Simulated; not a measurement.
Relaxed PtS (space group P4_2/mmc):

```
CELL_PARAMETERS angstrom
      6.89175     0.00000     0.00000
      0.00000     3.44587     0.00000
      0.00000     0.00000     6.04660
ATOMIC_POSITIONS crystal
  Pt 0.25000 0.00000 0.50000
  Pt 0.75000 0.00000 0.50000
  Pt 0.00000 0.50000 0.00000
  Pt 0.50000 0.50000 0.00000
  S  0.00000 0.00000 0.75000
  S  0.50000 0.00000 0.75000
  S  0.00000 0.00000 0.25000
  S  0.50000 0.00000 0.25000
```

The atoms are displaced by Q × the pattern below (from a DFPT mode at X = (0.5, 0.0, 0.0), largest move 1; Q in Å), at fixed cell. (q is in reciprocal vectors of the primitive cell; the cell shown is doubled to hold the pattern.)

```json
[
 {"atom": "Pt3", "x": "1.000", "y": "0.000", "z": "0.000"},
 {"atom": "Pt4", "x": "-1.000", "y": "0.000", "z": "0.000"},
 {"atom": "S5", "x": "0.197", "y": "0.000", "z": "0.000"},
 {"atom": "S6", "x": "-0.197", "y": "0.000", "z": "0.000"},
 {"atom": "S7", "x": "0.197", "y": "0.000", "z": "0.000"},
 {"atom": "S8", "x": "-0.197", "y": "0.000", "z": "0.000"}
]
```

Atoms not listed stay in place.

Level of theory: LDA (plane waves to 420 eV, PAW, scalar-relativistic). k mesh 5×10×6 (Γ-centred), Fermi-Dirac smearing 0.05 eV. E stands for the smeared free energy. PtS is run without spin polarisation. PtS was relaxed with its symmetry unable to fall. Spin-orbit coupling is left out, though Pt is heavy. The zero of ΔE is the undisplaced structure.

```
Q (Å)   ΔE (meV/cell)
------  -------------
-0.180          159.6
-0.150          109.2
-0.120           69.1
-0.090       withheld
-0.060           17.0
-0.030            4.2
0.000             0.0
0.030             4.2
0.060            17.0
0.090        withheld
0.120            69.1
0.150           109.2
0.180           159.6
```

Task: Fit an even polynomial form (powers 2, 4) to the given rows and predict ΔE at Q = 0.090.

Result: Least squares on the 11 given rows: ΔE = (4694)·Q² + (7159)·Q⁴, in meV/cell with Q in Å; root-mean-square residual 0.02 meV/cell. At 0.090 the fit gives 38.5 meV/cell; the calculation gives 38.5 meV/cell, the same to the digits shown. The quadratic term alone would give 38.0 meV/cell.

(For displaced atoms, the force is minus the slope of the energy, and its curvature is a force constant, which sets phonon frequencies.)
